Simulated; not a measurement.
# SiSe3: competing structures

Level of theory: DFT PBE, scalar-relativistic, plane waves, PAW. Settings: cutoff 420 eV, Γ-centred meshes spaced at most about 0.3 Å⁻¹, and about 0.25 Å⁻¹ or finer for metals (2π included), Gaussian smearing. No spin polarisation.

Formation energies are uncorrected and refer to the elements' standard structures at the same level.

Temperature and zero-point effects are left out. The comparison covers the computed candidates alone. The reference form of Se is held partly by dispersion forces, which this level lacks.

Invented guesses were relaxed alike, and ends that match in structure were merged. ΔE counts from the first row. Coordination counts Se atoms around Si (those within 1.25 times the shortest such distance or 1.15 times the sum of covalent radii; the shortest distance is added where it is long for a bond). The ends were matched against large subsets of the Crystallography Open Database and the Materials Project, so a missing match doesn't prove that a structure is unreported.

| # | reached from | type and space group | atoms | Å³/atom | coordination | ΔE (meV/atom) | gap on mesh (eV) | in databases |
| --- | --- | --- | --- | --- | --- | --- | --- | --- |
| 1 | AlF3 type (R-3c) | R-3c (No. 167) | 8 | 21.0 | Si 6 | 0 | 0.00 | no match |
| 2 | anti-Na3As type (P6_3/mmc) | P6_3/mmc (No. 194) | 8 | 22.8 | Si 5 | 186 | 0.00 | no match |
| 3 | 6-connected net, bridging atoms on its edges | P6/mmm (No. 191) | 12 | 37.7 | Si 6 | 451 | 0.00 | no match |
| 4 | Ni3Sn (D0_19) type (P6_3/mmc) | P6_3/mmc (No. 194) | 8 | 20.4 | Si 12 from 3.0 Å | 533 | 0.00 | no match |
| 5 | A15 type (Pm-3n) | Pm-3n (No. 223) | 8 | 20.1 | Si 12 from 3.0 Å | 544 | 0.00 | no match |
| 6 | Cu3Au (L1_2) type (Pm-3m) | Pm-3m (No. 221) | 4 | 20.1 | Si 12 from 3.0 Å | 619 | 0.00 | no match |

The lowest: Space group R-3c (No. 167), trigonal, a = 6.284 Å, c = 14.708 Å. Si has 6 Se at 2.50 Å; Se is surrounded by 2 Si at 2.50 Å. Its energy over the elements is +0.08 eV/atom. It can't be a ground state, since the elements alone are lower. An observed structure of this formula, if there is one, may be missing.

```
CELL_PARAMETERS angstrom
3.14219 1.81414 4.90264
-3.14219 1.81414 4.90264
0.00000 -3.62829 4.90264
ATOMIC_POSITIONS crystal
Si 0.50000 0.50000 0.50000
Si 0.00000 0.00000 0.00000
Se 0.05921 0.44079 0.75000
Se 0.75000 0.05921 0.44079
Se 0.44079 0.75000 0.05921
Se 0.94080 0.55920 0.25000
Se 0.25000 0.94080 0.55920
Se 0.55920 0.25000 0.94080
```

The second: Space group P6_3/mmc (No. 194), hexagonal, a = 4.555 Å, c = 10.148 Å. Si is surrounded by 5 Se at 2.63–2.67 Å; Se on a site of symmetry -6m2 has 3 Si at 2.63 Å; Se on a site of symmetry 3m has 3 Se at 2.64 Å and 1 Si at 2.67 Å. Counting Se atoms around Si, the first has Si 6 and the second has Si 5. Cells relaxed within their symmetry can be saddle points.

```cif
data_structure
_symmetry_space_group_name_H-M 'P6_3/mmc'
_symmetry_Int_Tables_number 194
_cell_length_a 4.5553
_cell_length_b 4.5553
_cell_length_c 10.1479
_cell_angle_alpha 90.000
_cell_angle_beta 90.000
_cell_angle_gamma 120.000
_cell_volume 182.37
loop_
_atom_site_label
_atom_site_type_symbol
_atom_site_symmetry_multiplicity
_atom_site_Wyckoff_symbol
_atom_site_fract_x
_atom_site_fract_y
_atom_site_fract_z
_atom_site_occupancy
Si1 Si 2 c 0.33333 0.66667 0.25000 1
Se1 Se 2 b 0.00000 0.00000 0.25000 1
Se2 Se 4 f 0.33333 0.66667 0.51313 1
```

Some candidate types were left out of the draw beforehand, so a known form may be missing.
